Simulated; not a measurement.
# Solid C4H4O2: from lattice energy to sublimation

These are results of DFT PBE+D3(BJ), scalar-relativistic, plane waves, PAW, not measurements.

Settings: cutoff 420 eV, Γ-centred mesh 6×4×4 on the computed 20-atom cell, Gaussian smearing of 0.02 eV; no spin polarisation.

Relaxed primitive cell: a = 3.84 Å, b = 7.15 Å, c = 7.67 Å, α = 90.00°, β = 100.90°, γ = 90.00°.

The relaxed cell holds 2 C4H4O2 at 103.5 Å³ each. Per molecule the crystal lies 1.0410 eV below the molecule frozen in its crystal shape, and that shape lies 0.1108 eV above the relaxed free molecule.

**Question.** Put the lattice energy together, estimate the enthalpy of sublimation and the cohesive energy density, and say what binds the crystal.

**Answer.** E_latt = −1.0410 + 0.1108 = -0.9302 eV = -89.7 kJ/mol: the molecule pays 10.6 % of its binding as strain. For rigid molecules with classical lattice modes the gas has 3 RT of translation and rotation plus RT of pV, the crystal 6 RT in its lattice modes, so ΔH_sub ≈ −E_latt − 2RT = 89.7 − 5.0 = 84.7 kJ/mol at 298 K (a solid that melts lower is measured colder, with a smaller RT term). The cohesive energy density is −E_latt per molar volume, 89.7 kJ/mol / 62.3 cm³/mol = 1440 MPa, and its root, 38 MPa^½, is the solid's counterpart of a solubility parameter (the liquid's is smaller). The D3 term adds -0.495 eV between molecules, 48 % of the binding at this geometry; electrostatics, hydrogen bonds or charge transfer in the functional itself give the rest. The share depends on the functional that the correction is paired with. The Kohn–Sham gap is 4.21 eV in the free molecule, 4.04 eV in the molecule frozen in its crystal shape and 3.52 eV on the crystal's mesh. The change of shape alone narrows it by 0.17 eV. From the frozen molecule to the crystal it shows a narrowing, by band width and the neighbours' field; the polarisation that lowers true ionisation gaps in solids isn't in these levels.

Quantum lattice modes, thermal expansion and changes of the internal vibrations are left out, each worth up to a few kJ/mol.

Cost: 3 runs of about 9.7 core-minutes in all, on Arm Neoverse V1 (shared hosts).